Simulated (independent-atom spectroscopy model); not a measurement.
## Angle-resolved photoemission from 1 nm BN on GaAs

Model calculation of the angle-resolved photoelectron peak ratio of a uniform film on a substrate, with effective attenuation lengths from TPP-2M inelastic mean free paths (nominal band gaps) corrected for elastic scattering by the single-scattering albedo, Dirac-Hartree-Slater cross sections, magic-angle geometry in the dipole approximation. Angles are from the surface normal. Film BN (2.03 g/cm³) on GaAs (5.32 g/cm³), photon energy 9251.7 eV, peaks N 1s (film) and As 2s (substrate).

Attenuation lengths: 17.2 nm for the film peak in the film, 15.3 nm for the substrate peak in the film and 11.0 nm in the substrate.

The ratio is R = R∞·[1 − exp(−d/(L_f cos θ))]/exp(−d/(L_s cos θ)), with L_f and L_s the first two lengths and R∞ = 0.1324 the ratio of the bulk signals, which holds the third.

```csv
emission angle (°),film/substrate ratio
0,0.00800
10,0.00813
20,0.00854
30,0.00929
40,0.0106
45,0.0115
50,0.0127
55,0.0143
```
